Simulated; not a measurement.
V$_{2}$O$_{3}$ (corundum)

```xyz
10
Lattice="2.4877 1.4363 4.6709 -2.4877 1.4363 4.6709 0.0000 -2.8725 4.6709" Properties=species:S:1:pos:R:3 pbc="T T T"
V      0.0000     0.0000    11.8752
V      0.0000     0.0000     9.1440
V      0.0000     0.0000     2.1376
V      0.0000     0.0000     4.8688
O     -0.9372    -1.4363     5.8387
O      1.7124    -0.0935     5.8387
O     -0.7753     1.5298     5.8387
O      0.9372     1.4363     8.1741
O     -1.7124     0.0935     8.1741
O      0.7753    -1.5298     8.1741
```

The slice is a (1 -1 0 2) plane (indices of the conventional cell) through the point (0.250, 0.938, 0.562) (fractional), spanned by u = [1 0 -1] and v = [010] in vectors of this cell: u (4.98 Å) and v (5.48 Å, at 90° to u). It covers one period; positions are fractions (u, v).

Method: r2SCAN (plane waves to 500 eV, PAW, scalar-relativistic). k mesh 11×11×11. Inside the PAW spheres the values are not all-electron values, and peaks at nuclei hang on which shells count as valence. At this level the bands of V2O3 touch or barely overlap. Relaxed V2O3 ends ferromagnetic. The PAW data are the program's earlier set. V2O3 is run spin-polarised and with no Hubbard U. V2O3 was relaxed with its symmetry unable to fall. Other magnetic orders were not checked, so this need not be the ground state.

### Question
Predict the map of the electron localisation function (ELF) on the slice.

### Answer
```tsv
v \ u	0.00	0.10	0.21	0.31	0.41	0.52	0.62	0.72	0.83	0.93
0.94	x	0.82	0.40	0.03	0.07	0.23	0.48	0.35	0.35	0.79
0.84	0.71	0.60	0.08	0.03	0.07	0.37	0.63	0.74	0.12	0.59
0.75	0.05	0.04	0.03	0.08	0.06	0.17	0.65	0.33	0.06	0.05
0.66	0.17	0.03	0.15	0.35	0.20	0.08	0.10	0.32	0.72	0.51
0.56	0.61	0.05	0.08	0.22	0.15	0.04	0.41	0.79	x	0.83
0.47	0.37	0.20	0.23	0.10	0.05	0.03	0.57	0.78	x	0.84
0.38	0.15	0.73	0.63	0.32	0.06	0.03	0.29	0.77	0.80	0.49
0.28	0.14	0.60	0.64	0.14	0.05	0.04	0.03	0.15	0.18	0.06
0.19	0.32	0.10	0.23	0.08	0.17	0.25	0.07	0.02	0.08	0.37
0.09	0.81	0.77	0.18	0.06	0.25	0.31	0.10	0.06	0.62	0.83
0.00	x	0.79	0.43	0.03	0.07	0.08	0.08	0.07	0.71	x
```

Values: electron localisation function (ELF). Points within 0.4 Å of a nucleus are blanked (x), as the pseudised field means little there.
